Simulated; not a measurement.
RbF:
```xyz
2
Lattice="0.0000 2.8717 2.8717 2.8717 0.0000 2.8717 2.8717 2.8717 0.0000" Properties=species:S:1:pos:R:3 pbc="T T T"
Rb     0.0000     0.0000     0.0000
F      2.8717     2.8717     2.8717
```

x, y and z are the axes in which the lattice vectors are written.

Q: Give the high-frequency dielectric tensor and the Born effective charge tensors of the independent atoms from DFPT, DFT-PBE with PAW potentials.

A: 
ε∞:
```
2.06  0.00  0.00
0.00  2.06  0.00
0.00  0.00  2.06
```
Z* of atom 1 (Rb), rows: field, columns: displacement, in e:
```
1.19  0.00  0.00
0.00  1.19  0.00
0.00  0.00  1.19
```
Z* of atom 2 (F), rows: field, columns: displacement, in e:
```
-1.19   0.00   0.00
 0.00  -1.19   0.00
 0.00   0.00  -1.19
```

Static charges for comparison (Bader): Rb1 +0.87, F2 -0.87 e. Born charges measure polarisation by displacement and can exceed these by far.

Space group Fm-3m (rock salt). Symmetry was held in the PBE relaxation; phonons on a q-mesh show no instability. Scalar-relativistic: spin–orbit coupling is off unless named, which matters more the heavier the elements.

Potentials: the later of the program's two PAW sets.
